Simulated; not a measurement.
**Hf2MgO: balancing the decomposition**

Level of theory: DFT PBE, scalar-relativistic, plane waves, PAW. All cells share a 420 eV cutoff and Γ-centred k meshes spaced at most about 0.3 Å⁻¹ (about 0.25 or finer for metals, 2π included). No spin polarisation.

Formation energies are uncorrected and refer to the elements' standard structures at the same level (O₂ as a molecule).

These are static total energies at zero pressure. These runs have no spin–orbit coupling, which can matter for Hf.

A trial structure of Hf2MgO (reached from: NbInSe2 type (P-6m2); relaxed: space group P-6m2 (No. 187), a = 3.052 Å, c = 8.489 Å) has a formation energy of -0.964 eV/atom. At its composition the lowest mixture among the elements and 6 reference phases computed alike (others may be missing) consists of these:

```json
{"phase": "Hf (solid)", "source": "element", "ΔE_f (eV/atom)": "-0.001"}
{"phase": "MgO (Fm-3m)", "source": "Materials Project", "ΔE_f (eV/atom)": "-2.685"}
```

The lowest database cell of Hf (-0.001) lies slightly below the reference, hence the non-zero entry.

**Question.** Write the balanced decomposition and find its energy per atom, per formula unit and per mole of formula units.

**Answer.** Balancing Hf, Mg and O gives Hf2MgO → 2 Hf + MgO. The left side holds 4 atoms, and the products take 2/4 (Hf) and 2/4 (MgO) of them. The mixture therefore lies at 2/4 × (-0.001) + 2/4 × (-2.685) = -1.343 eV/atom. The reaction energy is -1.343 − (-0.964) = -0.379 eV/atom. Times 4 atoms that is -1.516 eV per Hf2MgO, and times 96.485 it is -146 kJ per mole of Hf2MgO. Decomposition is downhill, so the trial structure is unstable against this mixture.
